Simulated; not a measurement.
HfO₂ in space group P4_2/nmc (No. 137; Hf on 2a, O on 4d) at seven volumes, LDA in a plane-wave PAW code, shape and atoms relaxed at each. One row is withheld.

```
V (Å³/atom)  P (GPa)  gap on the k-mesh (eV)
-----------  -------  ----------------------
9.686          26.29                    4.28
10.005         15.87                    4.35
10.324          7.19                    4.42
10.644         -0.01                    4.49
10.963             ?                       ?
11.282        -10.66                    4.55
11.602        -14.43                    4.56
```

Problem. Fit the shown pressures and predict the withheld one.

Solution. Third-order Birch–Murnaghan: P = (3/2)B₀(x^(7/2) − x^(5/2))[1 + (3/4)(B′ − 4)(x − 1)] with x = (V₀/V)^(2/3). Least squares on the six rows gives V₀ = 10.645 Å³/atom, B₀ = 214.3 GPa, B′ = 5.58. At V = 10.963, x = 0.9806 and P = -5.81 GPa. The run itself gave -5.90 GPa.

Problem. Do the same for the gap.

Solution. A parabola in y = ln(V/V₀) gives E_g = 4.48 + (1.5)y + (-7)y² eV; at y = 0.0294 that is 4.52 eV. The run gave 4.54 eV.

This is a known high-temperature phase of the composition, computed here at zero temperature. The cell was relaxed with LDA under the symmetry of its start; whether a distortion lowers the energy is not shown. No spin polarisation was allowed. Spin–orbit coupling is left out wherever it is not named.

Potentials: the earlier of the program's two PAW sets. The files were generated under PBE; for other functionals the program regenerates the frozen cores, and for LDA and PBEsol the local potential too.
